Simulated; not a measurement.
When phonons scatter at every half wavelength, the thermal conductivity falls to a floor that sound speeds and atom density alone fix.

The yardstick is MgO. High-temperature limit of the Cahill–Pohl model. A layer 5 nm thick carries 1 GW/m².

Computed with a plane-wave PAW program. v_l, v_t, Young's modulus: PBEsol, elastic tensor, Hill average; volume per atom: PBEsol, relaxed cell; gap: PBEsol.

Runs started from generated or typed cells of the structure named: MgO. Whether these are the forms stable at ambient conditions was not checked: MgCO3 (R-3c, hR10); KLuS2 (R-3m, hR4). No claim is made that these are known or stable phases: Zn2SeS (R3m, hR4); MgZn3S4 (Pm, mP8). Spin–orbit coupling is left out unless named; in separate runs it moves the gap by Zn2SeS (R3m, hR4) −0.11 eV (PBEsol), KLuS2 (R-3m, hR4) −0.05 eV (r²SCAN).

```csv
crystal,v_l (km/s),v_t (km/s),V (Å³/atom),Young's modulus (GPa),E_g (eV)
"Zn2SeS (R3m, hR4)",4.84,2.55,20.74,82.4,1.42
"MgZn3S4 (Pm, mP8)",5.51,2.78,20.03,74.3,2.30
"MgO (rock salt), reference",9.53,5.92,9.36,298,4.62
"MgCO3 (R-3c, hR10)",8.13,4.68,9.31,165,5.02
"KLuS2 (R-3m, hR4)",4.37,2.59,23.94,79.6,2.10
```

Definitions used: κ_min = k_B n^(2/3)(v_l + 2v_t)/2.48 = 0.5567 (v_l + 2v_t)/V^(2/3); drop = flux × thickness/κ_min; relative value = κ_min/κ_min,ref.

Compute κ_min, temperature drop and relative κ_min for KLuS2 (R-3m, hR4), showing the steps.


- κ_min = 0.5567 × (4.37 + 2 × 2.59)/23.94^(2/3) = 0.640 W/(m·K)
- temperature drop: 1 GW/m² × 5 nm/0.640 = 7.8 K
- relative κ_min: 0.640/2.679 = 0.24

Which order results for relative κ_min (lowest first)?

The same steps for every row:

| crystal | κ_min (W/(m·K)) | temperature drop (K) | κ_min (relative) |
|---|---|---|---|
| Zn2SeS (R3m, hR4) | 0.733 | 6.8 | 0.27 |
| MgZn3S4 (Pm, mP8) | 0.836 | 6.0 | 0.31 |
| MgO (rock salt), reference | 2.679 | 1.9 | 1.00 |
| MgCO3 (R-3c, hR10) | 2.200 | 2.3 | 0.82 |
| KLuS2 (R-3m, hR4) | 0.640 | 7.8 | 0.24 |

In order of relative κ_min, lowest first: KLuS2 (R-3m, hR4) (0.24 ± 0.0053), Zn2SeS (R3m, hR4) (0.27 ± 0.0061), MgZn3S4 (Pm, mP8) (0.31 ± 0.0069), MgCO3 (R-3c, hR10) (0.82 ± 0.018), MgO (1.00 ± 0.022). The ± follows from allowances picked for this note (v_l 3 %, v_t 3 %, volume per atom 1 %), carried to first order and added in quadrature, each row's own inputs moving alone; ≈ joins neighbours closer than their two ± added in quadrature. 4 of the 4 others clearly beat the reference on this figure.

κ_min estimates the floor for disordered forms near or above the Debye temperature; it is no prediction for the crystal, which as a rule conducts more, and far more where bonds are stiff. Only crystals with gaps over 1.2 eV at this level were drawn, so that electrons carry little heat when undoped. Where several phases of a formula are at hand, those over 0.1 eV/atom above the lowest were not drawn (by r²SCAN where it compared them, else by the largest value; a layered or molecular lowest phase counts only with a dispersion term); other phases could lie lower still. Crystals of Pb, Bi, Tl or Hg, those whose gap spin–orbit coupling moves by over 0.3 eV, and those of Te, I or Sb with no such test at hand were not drawn. Rows were sampled with a lean to familiar crystals, related or not, whatever their agreement with measurement; tables with many equal figures were not kept. Limits of the draw: no hydrogen; for moduli and speeds, an anisotropy index under 2.5, no layered crystals; no unfamiliar magnets, and cubic perovskites only if shown or known to be stable. As a rule kept out of such tables: 4f compounds, open-shell compounds run without a Hubbard term, cells found unstable in the tests at hand, cells close to a higher symmetry, and runs set to a pressure or over 12 % in volume from the crystal's fullest run.
